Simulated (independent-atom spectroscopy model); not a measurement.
# GdSi: photoelectron survey

Material: GdSi, density 6.957 g/cm³ (from a cell in the Crystallography Open Database). Simulated survey. Each area is atoms × Dirac-Hartree-Slater cross section × dipole angular factor (unpolarised light) × TPP-2M mean free path, with flat transmission and tabulated elemental binding energies, so there are no chemical shifts. The TPP-2M gap parameter is set to 0, which shortens the paths if the solid is an insulator. Listed are full shells bound by more than 14 eV, with kinetic energy above 150 eV and area above 1 % of the strongest (a doublet is listed only if both partners pass the cuts on binding and kinetic energy, and then whole if its stronger partner passes 1 %); Auger lines and the 2s levels of N, O and F are left out, and shallow levels are bands in real solids.

Input settings:

```yaml
task: "xps"
elements: ["Gd", "Si"]
counts: [1, 1]
density: 6.957   # g/cm^3
photon_energy: 1486.7   # eV
source_analyser_angle: 54.7   # deg
valence_electrons: 13
tpp_gap_parameter: 0.0   # eV
```

Conditions: photon energy 1486.7 eV, 54.7° between source and analyser.

```
binding energy (eV)  assignment  relative intensity
               20.0       Gd 5p                 5.7
               36.0       Gd 5s                 1.9
               99.2    Si 2p3/2                 3.5
               99.8    Si 2p1/2                 1.8
              142.6       Gd 4d                65.6
              149.7       Si 2s                 6.1
              271.0    Gd 4p3/2                22.7
              286.0    Gd 4p1/2                10.2
              378.6       Gd 4s                 8.3
             1189.6    Gd 3d5/2               100.0
             1221.9    Gd 3d3/2                64.6
```

**Question.** How do the shares of the listed intensity compare with the atomic fractions?

**Answer.** Gd: 96.1 % of the intensity, 50.0 % of the atoms; Si: 3.9 % of the intensity, 50.0 % of the atoms. Subshell cross sections and mean free paths differ from peak to peak.
